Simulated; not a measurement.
Yb (fcc (Cu type)), relaxed with PBE (plane waves, PAW): a = b = c = 5.222 Å, α = β = γ = 90.00°.

Question: The same phase is relaxed and computed with r²SCAN+D4 in the same code. What is the cell now?

Answer: a = 5.1739 Å, b = 5.1739 Å, c = 5.1739 Å, α = 90.00°, β = 90.00°, γ = 90.00°.

Caveat: both cells are well below the measured one (a = 5.49 Å). The 4f shell is nearly full in both runs (about 13.8 electrons). Began spin-polarised and lost the moments: Yb, fcc (Cu type) with PBE; Yb, fcc (Cu type) with r²SCAN+D4. All cells were relaxed under the symmetry of their starts (and spin orders); stability against distortions was not tested throughout. No Hubbard U is applied. Spin–orbit coupling is left out wherever it is not named.

Potentials: the earlier of the program's two PAW sets. The files were generated under PBE; for other functionals the program regenerates the frozen cores, and for LDA and PBEsol the local potential too.

The program is a plane-wave DFT code.
